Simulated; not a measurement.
Ga in space group P6/mmm (No. 191; Ga on 2c) at seven volumes, plane-wave PAW r²SCAN, shape and atoms relaxed at each. One row is withheld.

```
V (Å³/atom)  P (GPa)
-----------  -------
20.441          5.71
21.115          3.44
21.789             ?
22.463          0.00
23.137         -1.36
23.810         -2.54
24.484         -3.51
```

### Question
Fit the shown pressures and predict the withheld one.

### Answer
Third-order Birch–Murnaghan: P = (3/2)B₀(x^(7/2) − x^(5/2))[1 + (3/4)(B′ − 4)(x − 1)] with x = (V₀/V)^(2/3). Least squares on the six rows gives V₀ = 22.456 Å³/atom, B₀ = 49.14 GPa, B′ = 4.44. At V = 21.789, x = 1.0203 and P = 1.58 GPa. The run itself gave 1.57 GPa.

A made-up cell: these elements were put on the sites of a structure type; neither database checked (COD, Materials Project) lists it. It is not the phase usual at ambient conditions (space group No. 64). Symmetry was held in the r²SCAN relaxation; whether a distortion lowers the energy is not shown.

Potentials: the earlier of the program's two PAW sets. The files were generated under PBE; for other functionals the program regenerates the frozen cores, and for LDA and PBEsol the local potential too.
